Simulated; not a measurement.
These are results of an electronic-structure code, DFT PBE, scalar-relativistic, plane waves, PAW, not measurements. Cutoff 420 eV, Γ-centred k meshes of 512 to 5832 points, fixed occupations in insulators, in metals Fermi–Dirac smearing of 0.15 eV (Gaussian, 0.2 eV, where magnetic), no spin polarisation. Some cells are trial structures made by swapping elements. Values of metals depend on mesh and smearing. Spin–orbit coupling is left out. Each crystal stands at its own equilibrium volume, in the symmetry named; SnC2, Be2ZnN2, BeCO3 have imaginary modes at Γ and would distort.

Task: Order these crystals by the highest optical frequency at Γ (without the LO field), lowest first.
A. BeCO3 (R-3m, 5 atoms in the cell, 8.0 Å³/atom, Be next to 6 O)
B. SnC2 (I4/mmm, 3 atoms in the cell, 18.2 Å³/atom, Sn next to 10 C)
C. InAs (F-43m, 2 atoms in the cell, 29.6 Å³/atom, In next to 4 As)
D. Be2ZnN2 (I4/mmm, 5 atoms in the cell, 8.6 Å³/atom, Zn next to 2 N)
E. BN (F-43m, 2 atoms in the cell, 6.0 Å³/atom, B next to 4 N)

Result: C (199 cm⁻¹), A (653 cm⁻¹), D (797 cm⁻¹), E (1025 cm⁻¹), B (1810 cm⁻¹).

Time and hardware: 5 timed runs behind this (PBE phonon) took 3.2 s to 16 min of wall time each (median 4.8 min), on 1 to 4 threads of Intel Xeon Platinum 8488C (Sapphire Rapids) or Intel Xeon at 2.5 GHz (Skylake/Cascade Lake), where recorded. Some hosts were shared with other jobs. The program was a development build.
